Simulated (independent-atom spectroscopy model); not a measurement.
# Electron-excited X-ray lines of Li₃MnOF₄

Material: Li₃MnOF₄, density 2.924 g/cm³ (from a DFT-relaxed cell). Calculated thin-foil intensities (RBEB ionisation, xraylib yields and rates) for an ideal detector. Only a fixed set of main lines is modelled (Kα, Kβ; from Sc Lℓ, Lη, Lα, Lβ1-4,6,15, Lγ1-3; from Gd Mα and Mβ, which are rough), and Siegbahn partners within 80 eV are merged at their weighted mean. Lines under 0.5 % are left out.

Conditions: 200 keV beam, spectrum up to 40 keV.

```
energy (keV)  assignment  relative intensity
       0.525     O Kα1,2                22.1
       0.556       Mn Lℓ                 3.7
       0.568       Mn Lη                 1.1
       0.637    Mn Lα1,2                28.0
       0.648      Mn Lβ1                 8.6
       0.677     F Kα1,2               100.0
       0.720    Mn Lβ3,4                 1.7
       5.895    Mn Kα1,2                44.3
       6.490    Mn Kβ1,3                 5.9
```

No peak is listed for Li: its lines are not excited, lie outside the range or fall under the cut.
